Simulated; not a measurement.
Si in space group Cmcm (No. 63; Si on 8f, Si on 8f, Si on 8f) under volume change, r²SCAN in a plane-wave PAW code, shape and atoms relaxed at each volume.

```csv
V (Å³/atom),E − E(relaxed) (meV/atom),P (GPa),gap on the k-mesh (eV)
19.748,53.9,9.56,0.51
20.399,___,___,___
21.050,___,___,___
21.701,0.0,0.00,0.69
22.352,4.8,-2.33,0.75
23.003,18.4,-4.31,0.80
23.655,39.5,-5.99,0.84
```

What belongs in the gaps?


- 21.050, E − E(relaxed) (meV/atom): 5.4
- 21.050, P (GPa): 2.72
- 21.050, gap on the k-mesh (eV): 0.64
- 20.399, E − E(relaxed) (meV/atom): 22.7
- 20.399, P (GPa): 5.88
- 20.399, gap on the k-mesh (eV): 0.58

What does a third-order Birch–Murnaghan fit give for V₀, B₀ and B′?

V₀ = 21.70 Å³/atom, B₀ = 83.4 GPa, B′ = 4.2.

How does the gap respond to pressure near equilibrium?

dE_g/d ln V ≈ 1.8 eV, so dE_g/dP = −(dE_g/d ln V)/B₀ ≈ -22 meV/GPa (for the gap sampled on this mesh).

The workflow started from a Materials Project entry (that database holds measured and hypothetical structures alike); the Crystallography Open Database copy checked does not list it. It is not the phase usual at ambient conditions (space group No. 227). The cell was relaxed with r²SCAN under the symmetry of its start; whether a distortion lowers the energy is not shown.

Potentials: the later of the program's two PAW sets.
